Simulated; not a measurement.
# Property card for two-dimensional TaGeN4Si

TaGeN4Si:
```xyz
7
Lattice="3.0214 0.0000 0.0000 -1.5107 2.6166 0.0000 0.0000 0.0000 41.0000" Properties=species:S:1:pos:R:3 pbc="T T F"
N      1.5107     0.8722    16.8992
Si     0.0000     0.0000    17.3703
N      0.0000     0.0000    19.1250
Ta     0.0000     1.7444    20.3687
N      0.0000     0.0000    21.6022
Ge     0.0000     0.0000    23.4779
N      1.5107     0.8722    24.1008
```
Free-standing layer in the xy plane with vacuum along z and no interaction between images.

Method: the unnamed program at the PBE level (PAW). Lattice and atoms are relaxed at this level; other levels are named.

### Structure

```json
{
  "In-plane lattice": "a = 3.021 Å",
  "distance_between_the_outermost_nuclei": "7.20 Å"
}
```

### Electronic structure

```json
{
 "electronic_character": "metallic",
 "work_function": "5.71 from the upper, 5.50 eV from the lower vacuum level",
 "step_of_the_vacuum_level_across_the_layer": "0.22 eV",
 "Gap with spin–orbit coupling": "none"
}
```

Space group P3m1 (Janus MA2Z4-type). The layer was typed in or built on a layer type; whether it exists free-standing was not checked. The PBE relaxation kept the symmetry of its start; whether a distortion lowers the energy is not shown. The workflow began spin-polarised and lost its moments. The cell computed holds one Ta atom, so no antiferromagnetic order was within reach. Scalar-relativistic: spin–orbit coupling is off unless named, which matters more the heavier the elements.

Potentials: the later of the program's two PAW sets.
